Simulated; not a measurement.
BeSnP2, ordered on the zincblende lattice (P-4m2) with 4 atoms a cell, relaxed with r2SCAN. It is tetragonal, P-4m2 (No. 115); a = 3.860 Å, c = 5.385 Å in the conventional setting, 20.06 Å³ an atom. Be is surrounded by 4 P at 2.22 Å; P is surrounded by 2 Be at 2.22 Å and 2 Sn at 2.50 Å; Sn is surrounded by 4 P at 2.50 Å.

The axes x, y and z are those of this cell:
```xyz
4
Lattice="3.8604 0.0000 0.0000 0.0000 3.8604 0.0000 0.0000 0.0000 5.3846" Properties=species:S:1:pos:R:3 pbc="T T T"
Be    0.0000    0.0000    0.0000
P     0.0000    1.9302    1.1003
Sn    1.9302    1.9302    2.6923
P     1.9302    0.0000    4.2843
```

Unstrained: With PBE the valence top lies at Γ and the conduction bottom at M, 0.535 eV higher; the smallest vertical gap, at Γ, is 1.276 eV. r2SCAN gives an indirect gap of 0.756 eV, from Γ to M; the least direct gap is 1.613 eV at Γ. With HSE06 the valence top lies at Γ and the conduction bottom at M, 1.197 eV higher; the smallest vertical gap, at Γ, is 2.050 eV. Meshes: PBE 6×6×6, r2SCAN 6×6×6, HSE06 4×4×4. Strains are changes of length per length. After each strain the atoms were relaxed again with r2SCAN within the symmetry that the strain leaves, so tilts or polar shifts that break it weren't tested; points keep the names that they have in the unstrained zone. (Calculated; spin-unpolarised; the phase may be known or hypothetical.)

(1) Estimate what uniaxial -5.95 % along x, other directions held does to the gap.

(2) Apply biaxial -0.76 % in x and y, z held. How far does the gap move, against the unstrained cell?

Answers

(1) PBE: gap 0.54 before, 0 after (eV); it has closed; with r2SCAN the top three valence levels at Γ, grouped 2+1 from the top over 428 meV, become 1+1+1 over 928 meV. r2SCAN: the gap goes from 0.756 to 0.198 eV (-0.558 eV). HSE06: the gap goes from 1.197 to 0.639 eV (-0.558 eV). The r2SCAN energy rises by 39.0 meV an atom.

(2) PBE: the gap goes from 0.535 to 0.473 eV (-0.062 eV); with r2SCAN the top three valence levels at Γ, grouped 2+1 from the top over 428 meV, become 2+1 over 464 meV. r2SCAN: the gap goes from 0.756 to 0.693 eV (-0.063 eV). HSE06: the gap goes from 1.197 to 1.134 eV (-0.063 eV). The r2SCAN energy rises by 1.3 meV an atom.

No spin-orbit coupling is included; it can move band edges with weight on the heavy atoms by tenths of an eV.

The meshes of the hybrids are coarse, so their gaps aren't converged to the digits shown.

The splittings at Γ are without spin-orbit coupling, which regroups them where it is of like size or larger.

Timing: 12 timed runs behind this (inputs of 4 atoms) needed 2.8 to 43 s of wall time each (median 14 s), on 2 to 4 threads (processor not recorded). Among them: PBE single point (2 runs), 2.8 to 4.1 s each on 4 threads; r2SCAN single point (3 runs), 5.5 to 9.2 s each on 2 to 4 threads; PBE band structure, 9 s on 2 threads; r2SCAN relaxation, 18 s on 2 threads; PBE relaxation, 19 s on 2 threads; HSE06 single point (3 runs), 36 to 43 s each on 2 to 4 threads. Each time covers all that its run computed. The program was a development build.
